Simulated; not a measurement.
## Settings and field gradients in KCl with Rb replacing K

Cell: a supercell of KCl (rock salt type, Fm-3m) built from an entry of the Crystallography Open Database (COD), with all atoms left at the host's positions.

Space group Fm-3m (No. 225); a = 18.8788 Å.

```csv
site,Wyckoff,site symmetry,x,y,z
Rb,4a,m-3m,0.0000,0.0000,0.0000
K2,48h,m.m2,0.1667,0.1667,0.0000
K5,32f,.3m,0.3333,0.1667,0.1667
K15,24e,4m.m,0.5000,0.5000,0.3333
Cl28,32f,.3m,0.1667,0.1667,0.1667
Cl30,24e,4m.m,0.5000,0.5000,0.1667
Cl32,48i,m.m2,0.5000,0.3333,0.3333
Cl41,4b,m-3m,0.5000,0.5000,0.5000
```

One atom of each set is listed; the run and its k-mesh use a cell of 54 atoms with edges of 13.35, 13.35, 13.35 Å.

Reference run. The numbers come from a DFT calculation (PBE, plane waves and PAW, scalar-relativistic, 420 eV cutoff, Γ-centred 2×2×2 k-points, Fermi–Dirac smearing 0.01 eV).

It gives V_zz (10²¹ V/m²) Cl30 -0.65 (η 0.00), among others. Each of these runs changes the input as listed (caps on SCF iterations aside):

A. hamiltonian.xc: pbe → r2scan; magnetization: not typed → {spin_polarized: true}
B. accuracy: not typed → medium; scf.n_extra_bands: not typed → 1

Q: How does each run end, and how far do the gradients move?

A: 

| run | Cl30 V_zz (η) | largest change of a gradient tensor, all atoms | note |
| --- | --- | --- | --- |
| A | -0.70 (0.00) | 0.06 | converged; another functional; cutoff taken 500 eV |
| B | -0.65 (0.00) | 0.00 | converged |

Run A moves them most, on Cl30 (V_zz from -0.65 to -0.70).

Run A changes hamiltonian.xc, magnetization together, so the table can't tell their shares apart.

On the reference run: The defect repeats with the cell of 54 atoms, so it feels its images: sites between two images don't show the values beside a lone defect, and zeros or small values of η there can come from the images' arrangement. Without spin–orbit coupling (the program notes it for Rb) the gradients can shift by some per cent, and by up to a factor of two, as the program warns. The neighbours have not yet relaxed around the defect (largest force 0.19 eV/Å), so a real crystal will differ.

Run times: 3 timed runs behind this (inputs of 54 atoms) took 41 s to 2 min of wall time each, on 4 threads of Arm Neoverse V1. Launch command: `dft run input.yaml --threads 4 --pin off --max-ram 8192MiB --backend cpu --events-out ev --progress --plain --runs-dir out`. The machines were shared with other jobs. The program was a development build.
